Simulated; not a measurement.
The relaxed structure here is a generated cell of NbP: the first start was made by a random draw of sites in a space group, and the end was not matched to a known phase here, so it may be hypothetical.

The end point of a relaxation of NbP. Level of theory: PBE (plane waves to 420 eV, PAW, scalar-relativistic).

```xyz
2
Lattice="3.3303 0.0000 0.0000 -1.6651 2.8841 0.0000 0.0000 0.0000 3.3408" Properties=species:S:1:pos:R:3 pbc="T T T"
Nb     0.0000     1.9227     0.0000
P      1.6651     0.9614     1.6704
```

**Question.** Determine the symmetry and give the standard cell with its independent sites.

**Answer.** Space group P-6m2 (No. 187); a = b = 3.330 Å, c = 3.341 Å, α = β = 90.00°, γ = 120.00°

| atom | site | symmetry | x | y | z |
|---|---|---|---|---|---|
| Nb | 1c | -6m2 | 0.3333 | 0.6667 | 0.0000 |
| P | 1f | -6m2 | 0.6667 | 0.3333 | 0.5000 |

This is the AFLOW prototype AB_hP2_187_d_a (B_h, as in WC).

**Question.** Give the shortest distances between elements (the closest pairs, up to four, under 3.6 Å).

**Answer.** Nb–P 2.55 Å; Nb–Nb 3.33 Å; P–P 3.33 Å.

```json
{
  "volume_per_atom": "16.04 Å³",
  "band_gap": "zero (metallic)",
  "Density of states at the Fermi level": "about 0.22 states/eV/atom (0.05 eV Fermi–Dirac broadening, 16×16×14 k-mesh)"
}
```

No spin polarisation in the result.

The run could not lose the symmetry of its start; a randomly shaken copy of 4 atoms returns to this structure.
